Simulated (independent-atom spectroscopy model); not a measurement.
## GePt₃: calculated X-ray and electron spectroscopy data

Density 17.85 g/cm³ (from a DFT-relaxed cell); formula mass 658 g/mol; mass fractions Ge 11.0 %, Pt 89.0 %.

**Electron-excited X-ray lines.** Calculated thin-foil intensities (RBEB ionisation, xraylib yields and rates) for an ideal detector. Only a fixed set of main lines is modelled (Kα, Kβ; from Sc Lℓ, Lη, Lα, Lβ1-4,6,15, Lγ1-3; from Gd Mα and Mβ, which are rough), and Siegbahn partners within 80 eV are merged at their weighted mean. Lines under 0.5 % are left out.

Conditions: 200 keV beam, spectrum up to 10 keV.

| energy (keV) | assignment | relative intensity |
| --- | --- | --- |
| 1.037 | Ge Lℓ | 1.0 |
| 1.188 | Ge Lα1,2 | 21.3 |
| 1.219 | Ge Lβ1 | 9.0 |
| 1.291 | Ge Lβ3,4 | 1.2 |
| 2.050 | Pt Mα1,2 | 100.0 |
| 2.127 | Pt Mβ | 46.6 |
| 8.266 | Pt Lℓ | 3.2 |
| 9.362 | Pt Lα2 | 6.6 |
| 9.443 | Pt Lα1 | 57.8 |
| 9.876 | Ge Kα1,2 | 17.9 |
| 9.975 | Pt Lη | 0.64 |

**Photoelectron survey.** Simulated without chemical shifts from Dirac-Slater cross sections, dipole angular factors and TPP-2M paths; analyser transmission is flat. The TPP-2M gap parameter is set to 0, which shortens the paths if the solid is an insulator. Listed are full shells bound by more than 14 eV, with kinetic energy above 150 eV and area above 1 % of the strongest (a doublet is listed only if both partners pass the cuts on binding and kinetic energy, and then whole if its stronger partner passes 1 %); Auger lines and the 2s levels of N, O and F are left out, and shallow levels are bands in real solids.

Conditions: photon energy 1253.6 eV, 90° between source and analyser.

| binding energy (eV) | assignment | relative intensity |
| --- | --- | --- |
| 29.2 | Ge 3d5/2 | 3.6 |
| 29.8 | Ge 3d3/2 | 2.5 |
| 51.7 | Pt 5p3/2 | 10.5 |
| 65.3 | Pt 5p1/2 | 4.3 |
| 71.2 | Pt 4f7/2 | 100.0 |
| 74.5 | Pt 4f5/2 | 78.2 |
| 101.7 | Pt 5s | 4.8 |
| 120.8 | Ge 3p3/2 | 8.8 |
| 124.9 | Ge 3p1/2 | 4.5 |
| 180.1 | Ge 3s | 4.3 |
| 314.6 | Pt 4d5/2 | 91.1 |
| 331.6 | Pt 4d3/2 | 59.4 |
| 519.4 | Pt 4p3/2 | 38.6 |
| 609.1 | Pt 4p1/2 | 12.1 |
| 725.4 | Pt 4s | 11.2 |

**X-ray optical constants.** With n = 1 − δ + iβ, δ and β are computed by summing Henke factors over the formula unit; they are rough near edges. The attenuation length counts photoabsorption alone, and no critical angle is given where β exceeds 0.3 δ.

```tsv
hν (eV)	δ	β	attenuation length (μm)	critical angle (°)
91.84	8.244e-02	5.495e-02	0.0195	–
285	8.522e-03	1.059e-02	0.0327	–
392.4	6.547e-03	6.915e-03	0.0364	–
1486.7	9.188e-04	3.012e-04	0.220	–
2984.3	2.811e-04	1.154e-04	0.287	–
4510.8	1.400e-04	3.059e-05	0.715	0.959
6930.3	5.966e-05	6.712e-06	2.12	0.626
22162.9	6.075e-06	4.172e-07	10.7	0.200
25900	4.455e-06	2.373e-07	16.1	0.171
27700	3.895e-06	1.849e-07	19.3	0.160
```

The total electron density is 4.35 per Å³.

**Electron mean free paths.** Calculated: TPP-2M for λ, Dirac partial waves of free atoms for elastic scattering, and the effective attenuation length L = λ(1 − 0.738 ω), ω being the single-scattering albedo. The TPP-2M gap parameter is set to 0, which shortens the paths if the solid is an insulator. Both formulas are extrapolated above 2 keV.

TPP-2M valence count per formula unit: 34; free-electron plasmon energy 27.7 eV.

```tsv
energy (eV)	inelastic λ (nm)	elastic (nm)	transport (nm)	albedo	attenuation length (nm)
100	0.414	0.188	0.851	0.327	0.314
200	0.495	0.254	1.40	0.261	0.399
300	0.605	0.329	1.46	0.293	0.474
363	0.674	0.372	1.52	0.307	0.522
1460	1.75	0.773	3.60	0.327	1.33
5000	4.61	1.45	15.9	0.225	3.85
8000	6.79	1.88	30.6	0.182	5.88
10000	8.17	2.13	41.7	0.164	7.18
```
